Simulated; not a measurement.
B in space group I4_132 (No. 214; B on 8a) at seven volumes, PBEsol (plane waves, PAW), scaled uniformly. One row is withheld.

| V (Å³/atom) | P (GPa) |
|---|---|
| 11.311 | 12.14 |
| 11.684 | ? |
| 12.057 | 3.53 |
| 12.430 | 0.01 |
| 12.803 | -3.08 |
| 13.176 | -5.80 |
| 13.549 | -8.18 |

Fit the shown pressures and predict the withheld one.

P = (3/2)B₀(x^(7/2) − x^(5/2))[1 + (3/4)(B′ − 4)(x − 1)] with x = (V₀/V)^(2/3). Least squares on the six rows gives V₀ = 12.431 Å³/atom, B₀ = 110 GPa, B′ = 3.36. At V = 11.684, x = 1.0422 and P = 7.56 GPa. The run itself gave 7.55 GPa.

The start of the workflow was typed in or built on a structure type; neither database checked (COD, Materials Project) lists it. It is not the phase usual at ambient conditions (space group No. 166). Symmetry was held in the PBEsol relaxation; phonons on a q-mesh show weakly imaginary modes.

Potentials: the later of the program's two PAW sets.
